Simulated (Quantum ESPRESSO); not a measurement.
Field gradients of GaN from PBE PAW (JTH datasets; density from pw.x of a modified build of Quantum ESPRESSO, gradients reconstructed from it by a script). The input of pw.x:

```
&CONTROL
  calculation = 'scf'
  prefix = 'x'
  pseudo_dir = './pseudo'
  outdir = './out'
  tprnfor = .true.
/
&SYSTEM
  ibrav = 0
  nat = 2
  ntyp = 2
  ecutwfc = 50
  ecutrho = 200
  occupations = 'fixed'
  nbnd = 13
/
&ELECTRONS
  conv_thr = 1e-11
/
ATOMIC_SPECIES
Ga 69.723 Ga.GGA_PBE-JTH.UPF
N 14.007 N.GGA_PBE-JTH.UPF
CELL_PARAMETERS angstrom
   -0.000000000000     2.208430000000     2.276035000000
    2.276035000000     0.000000000000     2.276035000000
    2.276035000000     2.208430000000    -0.000000000000
ATOMIC_POSITIONS crystal
Ga     0.000000000000     0.000000000000     0.000000000000
N      0.750000000000     0.750000000000     0.750000000000
K_POINTS automatic
9 9 9 0 0 0
```
The cell was made here from a computed Materials Project entry: strained by -2 % along the cube axis and by +1 % across it, atoms relaxed (PBE without dispersion, pw.x of Quantum ESPRESSO, symmetry kept). The parent is GaN in F-43m. Stability against distortions was not tested.

Vzz is the sum of three terms, each taken along its main axis: the smooth valence density, the ions (nucleus and frozen core) with the augmentation charges of all other spheres, and the all-electron minus smooth density in the atom's own sphere. The split hangs on the datasets.  Cores are frozen. Against all-electron runs on small test molecules, this scheme's |Vzz| missed by −8 % on Ga, under 1 % on N.

| site | smooth valence density | ions and other spheres | own sphere | Vzz (a.u.) |
|---|---|---|---|---|
| Ga (atom 1) | 0.012 | -0.010 | … | … |
| N (atom 2) | -0.006 | -0.010 | … | … |

Problem. Fill in the missing entries.

Solution. 
- Ga (atom 1), own sphere: 0.085
- Ga (atom 1), Vzz (a.u.): 0.087
- N (atom 2), own sphere: -0.020
- N (atom 2), Vzz (a.u.): -0.036
